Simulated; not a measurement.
A run. Input:

Input:
```yaml
crystal:
  lattice:
    - [3.3208784184, 0.0, 0.0]
    - [-1.6604392092, 2.8759650732, 0.0]
    - [0.0, 0.0, 14.8087053322]
  atoms:
    - { symbol: Mo, position: [0.6666666667, 0.3333333333, 0.75] }
    - { symbol: Mo, position: [0.3333333333, 0.6666666667, 0.25] }
    - { symbol: Se, position: [0.3333333333, 0.6666666667, 0.8626794745] }
    - { symbol: Se, position: [0.6666666667, 0.3333333333, 0.1373205255] }
    - { symbol: Se, position: [0.6666666667, 0.3333333333, 0.3626794745] }
    - { symbol: Se, position: [0.3333333333, 0.6666666667, 0.6373205255] }
kpoints:
  mp_grid: { grid: [10, 10, 2] }
basis: { xc_grid: 2 }
hamiltonian:
  xc: pbe
  pseudopotentials: { paw: { folder: ./paw }, kind: paw }
scf:
  occupations: { method: gaussian, width: 0.01 }
relax:
  f_tol: 0.01
  max_steps: 60
  cell: { stress_tol: 0.008 }
output: { eigenvalues: true }
```

Output (shortened):

```
Pseudopotential: Mo, paw, valence charge 14
Pseudopotential: Se, paw, valence charge 16
Functional definition: PBE
Crystal: 6 atoms, lattice volume = 141.434 Å³
Basis set: ecut = 420 eV, 2821 PW (Γ), exchange–correlation on 48×48×200 points (8 copies of the dense FFT grid, shifted against one another)
Bands: 56, of which v1, the nominal top of the filled ones, is band 46 counted from 1 (45 counted from 0)
Symmetry: 24 space group operations
Space group: P63/mmc (ITA 194), of the structure as read, at distance tolerance 5.2e-5 Å
k-points: 28 of 200
SCF 1 converged in 10 iterations: F = -31792.575368 eV  dr2 = 1.50e-8
relax step   1: F+E_penalty+E_count = -31792.57536814 eV  Δ(F+E_penalty+E_count) = +0.000e0 eV  max|allowed force component| = 2.109e-3 eV/Å  Δτ_max = 0.0000 Å  P = +0.004 GPa  Ω = 141.434 Å³  (10 SCF iters, dr2 threshold 1.00e-7 eV, accepted)
Crystal: 6 atoms, lattice volume = 141.638 Å³
SCF 2 converged in 7 iterations: F = -31792.575406 eV  dr2 = 1.33e-9
relax step   2: F+E_penalty+E_count = -31792.57540608 eV  Δ(F+E_penalty+E_count) = -3.793e-5 eV  max|allowed force component| = 1.704e-3 eV/Å  Δτ_max = 0.0028 Å  P = +0.024 GPa  Ω = 141.638 Å³  energy of the carried Pulay correction = -2.765e-5 eV  (7 SCF …
Crystal: 6 atoms, lattice volume = 143.743 Å³
Basis set: ecut = 420 eV, 2847 PW (Γ), exchange–correlation on 48×48×200 points (8 copies of the dense FFT grid, shifted against one another)
SCF 3 converged in 9 iterations: F = -31792.575466 eV  dr2 = 5.16e-10
relax step   3: F+E_penalty+E_count = -31792.57546629 eV  Δ(F+E_penalty+E_count) = -6.021e-5 eV  max|allowed force component| = 5.836e-3 eV/Å  Δτ_max = 0.0252 Å  P = +0.056 GPa  Ω = 143.743 Å³  energy of the carried Pulay correction = -3.094e-4 eV  (9 SCF …
Crystal: 6 atoms, lattice volume = 144.449 Å³
Basis set: ecut = 420 eV, 2859 PW (Γ), exchange–correlation on 48×48×200 points (8 copies of the dense FFT grid, shifted against one another)
SCF 4 converged in 8 iterations: F = -31792.575378 eV  dr2 = 1.73e-9
relax step   4: F+E_penalty+E_count = -31792.57537782 eV  Δ(F+E_penalty+E_count) = +8.847e-5 eV  max|allowed force component| = 8.842e-3 eV/Å  Δτ_max = 0.0070 Å  P = -0.003 GPa  Ω = 144.449 Å³  energy of the carried Pulay correction = -4.005e-4 eV  (8 SCF …
Crystal: 6 atoms, lattice volume = 144.447 Å³
SCF 5 converged in 5 iterations: F = -31792.575405 eV  dr2 = 1.90e-9
relax step   5: F+E_penalty+E_count = -31792.57540515 eV  Δ(F+E_penalty+E_count) = -2.734e-5 eV  max|allowed force component| = 1.380e-3 eV/Å  Δτ_max = 0.0001 Å  P = -0.006 GPa  Ω = 144.447 Å³  energy of the carried Pulay correction = -4.015e-4 eV  (5 SCF …
Crystal: 6 atoms, lattice volume = 144.471 Å³
SCF 6 converged in 7 iterations: F = -31792.575402 eV  dr2 = 5.65e-11
relax step   6: F+E_penalty+E_count = -31792.57540227 eV  Δ(F+E_penalty+E_count) = +2.879e-6 eV  max|allowed force component| = 2.168e-6 eV/Å  Δτ_max = 0.0004 Å  P = +0.000 GPa  Ω = 144.471 Å³  energy of the carried Pulay correction = -4.047e-4 eV  (7 SCF …
Crystal: 6 atoms, lattice volume = 144.471 Å³
Basis set: ecut = 420 eV, 2859 PW (Γ), exchange–correlation on 48×48×216 points (8 copies of the dense FFT grid, shifted against one another)
SCF 7 converged in 9 iterations: F = -31792.575808 eV  dr2 = 5.52e-13
relax step   7: F+E_penalty+E_count = -31792.57580825 eV  Δ(F+E_penalty+E_count) = -4.060e-4 eV  max|allowed force component| = 1.748e-4 eV/Å  Δτ_max = 0.0000 Å  P =  0.000 GPa  Ω = 144.471 Å³  stress off target by 6.23e-4 GPa  SCF on the basis re-selected at …
SCF converged after 9 iterations
Free energy (F): -31792.575808 eV
Harris-Foulkes:  -31792.575808 eV  (|F-HF|=7.28e-12)
Internal energy: -31792.575808 eV  (E = F + TS)
E sigma→0 (E₀):  -31792.575808 eV
Fermi energy:    9.685093 eV
--- Per-component energies (eV) ---
  E_band       = -1910.004157
  E_kinetic    = 1285.886330
  E_local      = -16395.060660  (includes V_loc(G=0)·N_el)
  E_nonlocal   = -1119.689900
  E_hartree    = 8095.819401
  E_xc         = -693.064381
  E_vxc        = -801.236512  (∫ρ·V_xc dr)
  E_paw        = -14943.843105  (= ΣΔE_a)
  E_vpaw       = -1071.540864  (= ΣTr[D̂ρ^β])
  E_aug_tail   = -0.001366  (compensation charges beyond the density's cutoff)
  E_ewald      = -8022.622128
  E_smearing   =  0.000000  (= −TS)
  E_closure    = 0.000000  (closes the sum)
  Σ components = -31792.575808   (vs F -31792.575808, Δ=0.00e0)
--- Forces (eV/Å), atoms counted from 1 ---
  atom   1  Mo     0.00000000     0.00000000     0.00000000
  atom   2  Mo     0.00000000     0.00000000     0.00000000
  atom   3  Se     0.00000000     0.00000000    -0.00017476
  atom   4  Se     0.00000000     0.00000000     0.00017476
  atom   5  Se     0.00000000     0.00000000    -0.00017476
  atom   6  Se     0.00000000     0.00000000     0.00017476
  max |Σ_I F_I| component: 8.10e-18 eV/Å
--- Stress (GPa, compression-positive) ---
       -0.000623       0.000000       0.000000
        0.000000      -0.000623       0.000000
        0.000000       0.000000      -0.000003
  P = ⅓ Tr σ = -0.0004 GPa (-0.004 kbar)
--- Band table (eV; the first three rows and the last of 28) ---
  k-point 0: bands = ["-51.8900", "-51.8900", "-38.4262", "-38.4262", "-38.4262", "-38.4262", "-38.4259", "-38.4259", "-38.4259", "-38.4259", "-38.3856", "-38.3856", "-38.3856", "-38.3856", "-38.3847", "-38.3847", "-38.3847", "-38.3847", "-38.3699", …
  k-point 1: bands = ["-51.8900", "-51.8900", "-38.4262", "-38.4262", "-38.4262", "-38.4262", "-38.4259", "-38.4259", "-38.4259", "-38.4259", "-38.3856", "-38.3856", "-38.3856", "-38.3856", "-38.3847", "-38.3847", "-38.3847", "-38.3847", "-38.3699", …
  k-point 2: bands = ["-51.8880", "-51.8880", "-38.4261", "-38.4261", "-38.4259", "-38.4259", "-38.4258", "-38.4258", "-38.4255", "-38.4255", "-38.3856", "-38.3856", "-38.3856", "-38.3856", "-38.3849", "-38.3848", "-38.3847", "-38.3847", "-38.3698", …
  k-point 27: bands = ["-51.8671", "-51.8671", "-38.4246", "-38.4246", "-38.4240", "-38.4240", "-38.4233", "-38.4233", "-38.4232", "-38.4232", "-38.3870", "-38.3870", "-38.3863", "-38.3863", "-38.3856", "-38.3856", "-38.3852", "-38.3852", "-38.3680", …
--- Relaxed structure (6 steps of the walk, 6 accepted, 1 SCFs on fresh bases) ---
  F+E_penalty+E_count = -31792.57580825 eV   max|allowed force component| = 1.748e-4 eV/Å   (the final SCF, on the basis selected at the relaxed cell)
  cell:  # Å, volume = 144.4708 Å³
    - [3.320444789226533, 0.0, 0.0]
    - [-1.6602223946132666, 2.8755895393338435, 0.0]
    - [0.0, 0.0, 15.130622078168852]
  atoms:
    - { symbol: Mo, position: [0.6666666666666666, 0.3333333333333333, 0.7500000000000001] }
    - { symbol: Mo, position: [0.3333333333333333, 0.6666666666666666, 0.25] }
    - { symbol: Se, position: [0.3333333333333333, 0.6666666666666666, 0.860289582678676] }
    - { symbol: Se, position: [0.6666666666666666, 0.3333333333333333, 0.13971041732132408] }
    - { symbol: Se, position: [0.6666666666666666, 0.3333333333333333, 0.360289582678676] }
    - { symbol: Se, position: [0.3333333333333333, 0.6666666666666666, 0.6397104173213242] }
```

Cost: very roughly 80 core-seconds on shared cores.

Space group P6_3/mmc. The cell was relaxed with PBE under the symmetry of its start. No spin polarisation was allowed. A crystal of weakly bound layers computed without a dispersion correction: the cell and the soft elastic constants depend strongly on that. Spin–orbit coupling is left out wherever it is not named.

Potentials: the earlier of the program's two PAW sets.

The program is a plane-wave DFT code.
